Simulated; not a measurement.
Starting cell, HgS (zinc blende):

```xyz
2
Lattice="0.0000 2.9642 2.9642 2.9642 0.0000 2.9642 2.9642 2.9642 0.0000" Properties=species:S:1:pos:R:3 pbc="T T T"
S      4.4463     4.4463     4.4463
Hg     0.0000     0.0000     0.0000
```

Scan: atom 2 (Hg, nearest neighbour S at 2.567 Å; its periodic images, 4.2 Å or more away, move with it) is displaced along Cartesian x, direction (1.000, 0.000, 0.000) in Cartesian axes, by s. The other atoms stay.

These are r2SCAN (plane waves to 500 eV, PAW, scalar-relativistic) values and carry that method's errors. k mesh 8×8×8 (Γ-centred), Fermi-Dirac smearing 0.05 eV. The energy includes the smearing's −TS. With partly filled bands, energies and forces of such displacements shift with the k mesh and the smearing. At this level the bands of HgS touch or barely overlap. HgS was relaxed with its symmetry unable to fall. Spin-orbit coupling is left out, though Hg is heavy. ΔE is measured from the undisplaced structure.

The scan covers s from -0.770 to 0.770 Å in 11 points.

Task: Is the energy the same for equal positive and negative displacements?

Result: Even: the same for both signs. With its periodic images moving along, the atom's site symmetry in this cell is -43m.

Task: What is the force constant k = d²E/ds² of this move at s = 0?

Result: 2.49 eV/Å².

Task: With two atoms in the cell this is the zone-centre optical mode. What wavenumber follows?

Result: 157 cm⁻¹.

(A displaced cell: forces are minus the slopes of the energy, force constants its curvatures, and phonons follow from these.)
